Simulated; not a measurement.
ZrO₂ (polar-ZrO2 type, space group Pca2_1)

```yaml
crystal:
  lattice:
    - [5.32380, 0.00000, 0.00000]
    - [0.00000, 5.09807, 0.00000]
    - [0.00000, 0.00000, 5.12809]
  atoms:
    - { symbol: Zr, position: [0.03061, 0.26578, 0.24988] }
    - { symbol: Zr, position: [0.96939, 0.73422, 0.74988] }
    - { symbol: Zr, position: [0.53061, 0.73422, 0.24988] }
    - { symbol: Zr, position: [0.46939, 0.26578, 0.74988] }
    - { symbol: O, position: [0.36449, 0.06507, 0.10466] }
    - { symbol: O, position: [0.63551, 0.93493, 0.60466] }
    - { symbol: O, position: [0.86449, 0.93493, 0.10466] }
    - { symbol: O, position: [0.13551, 0.06507, 0.60466] }
    - { symbol: O, position: [0.22603, 0.53462, 0.00146] }
    - { symbol: O, position: [0.77397, 0.46538, 0.50146] }
    - { symbol: O, position: [0.72603, 0.46538, 0.00146] }
    - { symbol: O, position: [0.27397, 0.53462, 0.50146] }
```

Calculation: PBE (plane waves to 420 eV, PAW, scalar-relativistic). DFPT wavenumbers on a 6×6×6 k mesh, in cm⁻¹; i marks imaginary ones, q is in fractions of the reciprocal vectors of the cell shown, and the three acoustic modes at Γ are left out. The non-analytic (LO-TO) term is not included, so polar modes at Γ have their transverse values. ZrO2 is run without spin polarisation. ZrO2 was relaxed with its symmetry unable to fall.

Q: Does any mode at Γ come out imaginary?

A: No imaginary mode at these points (lowest 117 cm⁻¹ at Γ); other wave vectors were not tested.

Q: List the wavenumbers at Γ, with degeneracies.

A: 
```
q                                                                                                                                                   wavenumbers (cm⁻¹)
-  -------------------------------------------------------------------------------------------------------------------------------------------------------------------
Γ  117, 153, 156, 170, 175, 176, 184, 213, 234, 266, 276, 287, 293, 294, 312, 325, 333, 365, 373, 374, 378, 426, 439, 450, 490, 515, 538, 539, 589, 605, 634, 654, 697
```
